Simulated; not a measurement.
TiPbO3 (P4mm) was relaxed and computed twice (plane waves, PAW), once with HSE06 and once with PBE.

```tsv
	run 1	run 2
cell	a = b = 3.839 Å, c = 4.780 Å, α = β = γ = 90.00°	a = b = 3.808 Å, c = 4.686 Å, α = β = γ = 90.00°
gap (eV)	1.97	3.21
```

**Question.** Which run used which functional?

**Answer.** Run 1 is PBE, run 2 is HSE06.

Built on a structure type that need not be the filed one of that space group: TiPbO3, P4mm (Ti on 1b, Pb on 1a, O on 1b, O on 2c). Relaxed far from the usual cell of the phase: TiPbO3, P4mm (Ti on 1b, Pb on 1a, O on 1b, O on 2c) with PBE; TiPbO3, P4mm (Ti on 1b, Pb on 1a, O on 1b, O on 2c) with HSE06. All cells were relaxed under the symmetry of their starts (and spin orders); stability against distortions was not tested throughout. Rows with no word on spin ran without spin polarisation. Spin–orbit coupling is left out wherever it is not named.

Potentials: the later of the program's two PAW sets.

The program is a plane-wave DFT code.
